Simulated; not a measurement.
Tunnel barriers from complex bands

Candidates compared on computed values. The current through a thin insulator falls as exp(−2kd), with k the slowest decay constant of states in the gap.

MgO serves as the reference. The Fermi level is put at mid-gap. Of the planes computed for each crystal, the one with the slowest decay is listed. Wanted: the thickness for 6 decades of attenuation, and how many decades a 1.5 nm film gains over the reference.

Where the numbers come from: plane, in the cell as filed, gap, decay constant k, slowest state: r²SCAN, complex band structure, on cells taken as filed or relaxed beforehand.

Model: decades per nm = 2k × 10 Å/ln 10 = 8.686 k; thickness = 6/(decades per nm); extra decades of a 1.5 nm film = 1.5 × (row − reference).

```
crystal                                            plane, in the cell as filed  gap on the mesh (eV)  k at mid-gap (1/Å)  planes computed  slowest state  decades per nm  thickness (nm)  decades beyond the reference
-------------------------------------------------  ---------------------------  --------------------  ------------------  ---------------  -------------  --------------  --------------  ----------------------------
HfO2 (Pbca, oP24)                                                        (010)                  4.87               0.386                1           at Γ           3.353            1.79                           0.3
BaTiO3 (R3m, slightly distorted cubic perovskite)                        (100)                  2.75               0.358                1          off Γ           3.110            1.93                          −0.1
ZrO2 (Pca2₁)                                                             (100)                  4.40               0.402                3           at Γ           3.492            1.72                           0.5
MgO (rock salt), reference                                               (111)                  5.76               0.362                3           at Γ           3.144            1.91                           0.0
diamond                                                                  (111)                  4.37               0.252                3           at Γ           2.189            2.74                          −1.4
ZnSnP2 (chalcopyrite)                                                    (101)                  1.26               0.083                1           at Γ           0.721            8.32                          −3.6
TiO2 (Pbca)                                                              (010)                  2.66               0.449                1          off Γ           3.900            1.54                           1.1
ZnS (P3m1, hP28)                                                         (001)                  2.72               0.174                1           at Γ           1.511            3.97                          −2.4
```

The plane of BaTiO3 is given in hexagonal axes: it contains the threefold axis and is not a cube face of the perovskite. In HfO2 and TiO2, (010) is the plane normal to the longest cell axis.

Whether these are the forms stable at ambient conditions was not checked: HfO2 (Pbca, oP24); BaTiO3 (R3m, slightly distorted cubic perovskite); ZnS (P3m1, hP28). Of the phases: diamond is metastable against graphite at zero pressure; TiO2 (Pbca) is brookite, metastable against rutile. Over 15 meV/atom above the lowest phase of their formula at hand: ZrO2 (17 meV/atom, r²SCAN). Known as low-temperature phases: BaTiO3 (R3m, slightly distorted cubic perovskite). Cells under pressure at the level used (negative: too large): HfO2 (Pbca, oP24) 4 GPa. Spin–orbit coupling is left out unless named; it moves the gap of BaTiO3 (R3m, slightly distorted cubic perovskite), ZrO2, ZnSnP2 by under 0.05 eV; no shift is given for HfO2 (Pbca, oP24).

For ZrO2, step by step:

decades per nm: 8.686 × 0.402 = 3.492; thickness: 6/3.492 = 1.72 nm; decades beyond the reference: 1.5 × (3.492 − 3.144) = 0.5.

Ranking by decades per nm, highest first: TiO2 (3.900 ± 0.23), ZrO2 (3.492 ± 0.21) ≈ HfO2 (Pbca, oP24) (3.353 ± 0.20) ≈ MgO (3.144 ± 0.19) ≈ BaTiO3 (R3m, slightly distorted cubic perovskite) (3.110 ± 0.19), diamond (2.189 ± 0.13), ZnS (P3m1, hP28) (1.511 ± 0.091), ZnSnP2 (0.721 ± 0.043). The ± follows from allowances picked for this note (decay constant k 6 %), carried to first order and added in quadrature; ≈ joins neighbours closer than their two ± added in quadrature. On this figure 2 of 7 candidates do clearly better than the reference.

The usual expectation is that decay constant k rises with gap (in a two-band picture k at mid-gap grows as the square root of gap times mass). These rows show that weakly (rank correlation 0.38 over 8 rows); without TiO2 it is 0.82.

The gaps are the functional's own, as a rule smaller than measured ones, and k shrinks with them; planes not computed could decay more slowly; interface matching and symmetry filtering by the electrodes are not included. Where several phases of a formula are at hand, those over 0.1 eV/atom above the lowest were not drawn (by r²SCAN where it compared them, else by the largest value; a layered or molecular lowest phase counts only with a dispersion term); other phases could lie lower still. Crystals of Pb, Bi, Tl or Hg, those whose gap spin–orbit coupling moves by over 0.3 eV, and those of Te, I or Sb with no such test at hand were not drawn. Rows were sampled with a lean to familiar crystals, related or not, whatever their agreement with measurement; tables with many equal figures were not kept. Limits of the draw: gap over 1 eV, no layered crystals, primitive or conventional cells alone; no unfamiliar magnets, and cubic perovskites only if shown or known to be stable. As a rule kept out of such tables: 4f compounds, open-shell compounds run without a Hubbard term, cells found unstable in the tests at hand, cells close to a higher symmetry, and runs set to a pressure or over 12 % in volume from the crystal's fullest run.
